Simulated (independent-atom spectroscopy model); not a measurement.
# La₃ReCl₃O₆: electron backscattering and penetration

Material: La₃ReCl₃O₆, density 6.294 g/cm³ (from a DFT-relaxed cell). Monte Carlo simulation with 6000 electron tracks, free-atom Dirac elastic cross sections and the Joy-Luo stopping power; no straggling, secondaries or channelling.

Beam tilt 45° from the normal.

```
beam (keV)  backscatter coefficient  mean exit energy / beam energy  depth holding 99 % of tracks (nm)  median deposition depth (nm)  radius holding 90 % of exits (nm)
         2                     0.42                            0.72                                 43                            11                                 23
         3                     0.44                            0.73                                 76                            20                                 43
        50                     0.49                            0.78                               6400                          1800                               3700
```

Run: 1.5 s of CPU time on 1 thread of Intel(R) Xeon(R) Processor @ 2.60GHz (shared host), peak memory 0.87 GiB.
